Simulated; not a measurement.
In the unnamed program at the r²SCAN level (PAW), CdTe in the rock salt structure (Fm-3m) relaxes to a = 6.083 Å. Te has 6 nearest neighbours from 3.04 Å (octahedral); Cd has 6 nearest neighbours from 3.04 Å (octahedral). Its formation energy from the elements is -0.40 eV/atom, with no fitted shifts.

Electronic character: metallic (no gap).

An equation-of-state fit gives a bulk modulus of 53.2 GPa. The relaxed-ion elastic constants in GPa are C11 = 91.5, C12 = 33.9, C44 = 20.7. The elastic constants imply a Debye temperature near 200 K.

This is a known high-pressure phase of the composition, computed here at zero pressure and temperature. The cell was relaxed with r²SCAN under the symmetry of its start; whether a distortion lowers the energy is not shown. As this level gives no gap, shear constants depend on the k-mesh and smearing (Fermi–Dirac, 0.1 eV here). The references are the lowest solids computed at this level, not always the standard phases. Spin–orbit coupling is left out wherever it is not named.

Potentials: the later of the program's two PAW sets.
